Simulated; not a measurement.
Question: Each is relaxed and computed with r²SCAN (plane waves, PAW). Which is the only metal?
A. Ca3BiP, anti-perovskite
B. CaSi2Rh2, I4/mmm (Ca on 2a, Si on 4e, Rh on 4d)
C. SiC, P6_222 (Si on 3d, C on 3c)
D. SiO2, P6_222 (Si on 3c, O on 6j)

Answer: B, CaSi2Rh2, I4/mmm (Ca on 2a, Si on 4e, Rh on 4d). CaSi2Rh2: metal; SiO2: gap 6.29 eV (indirect); SiC: gap 1.18 eV (indirect); Ca3BiP: gap 0.64 eV (direct). Typed or built starts, not in the databases checked: SiC, P6_222 (Si on 3d, C on 3c). Not the usual ambient phase: SiO2, P6_222 (Si on 3c, O on 6j); SiC, P6_222 (Si on 3d, C on 3c). Standing as an ambient phase not checked: CaSi2Rh2, I4/mmm (Ca on 2a, Si on 4e, Rh on 4d); Ca3BiP, anti-perovskite. All cells were relaxed under the symmetry of their starts (and spin orders); stability against distortions was not tested throughout. Rows with no word on spin ran without spin polarisation. Spin–orbit coupling is left out wherever it is not named.

Potentials: the later of the program's two PAW sets.
